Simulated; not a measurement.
BaF$_{2}$:
```cif
data_Ba4F8
_chemical_formula_sum 'Ba4 F8'
_space_group_name_H-M_alt 'Pnma'
_space_group_IT_number 62
_space_group_name_Hall '-P 2ac 2n'
_cell_length_a 6.64280
_cell_length_b 4.01359
_cell_length_c 7.85732
_cell_angle_alpha 90.000
_cell_angle_beta 90.000
_cell_angle_gamma 90.000
loop_
_atom_site_label
_atom_site_type_symbol
_atom_site_symmetry_multiplicity
_atom_site_Wyckoff_symbol
_atom_site_fract_x
_atom_site_fract_y
_atom_site_fract_z
_atom_site_occupancy
Ba1 Ba 4 c 0.24984 0.75000 0.11449 1
F1 F 4 c 0.02777 0.25000 0.33294 1
F2 F 4 c 0.14126 0.25000 0.92974 1
```

Relaxed at zero pressure with plane-wave PAW PBEsol.

### Question
The volume is raised by 6 % and shape and atoms relax at that volume. What pressure results, and how do the axes share the change?

### Answer
-2.6 GPa; a 1.9 %, b 2.4 %, c 1.6 %; the energy rises by 9 meV/atom.

### Question
The gap sampled on the k-mesh is 7.06 eV before. And after?

### Answer
6.81 eV.

### Question
Give the new structure.

### Answer

Space group Pnma (No. 62); a = 6.7704 Å, b = 4.1104 Å, c = 7.9793 Å, α = β = γ = 90.00°

| atom | site | symmetry | x | y | z |
|---|---|---|---|---|---|
| Ba | 4c | .m. | 0.2486 | 0.2500 | 0.6073 |
| F | 4c | .m. | 0.0161 | 0.2500 | 0.3418 |
| F | 4c | .m. | 0.1395 | 0.2500 | 0.9247 |

The phase is kept; no other phase was compared at this pressure.

The first step of the workflow began from a Materials Project structure, measured or hypothetical; the Crystallography Open Database copy checked does not list it. It is not the phase usual at ambient conditions (space group No. 225). The cell was relaxed with PBEsol under the symmetry of its start; its stability against distortions is not shown here. Scalar-relativistic: spin–orbit coupling is off unless named, which matters more the heavier the elements.

Potentials: the later of the program's two PAW sets.
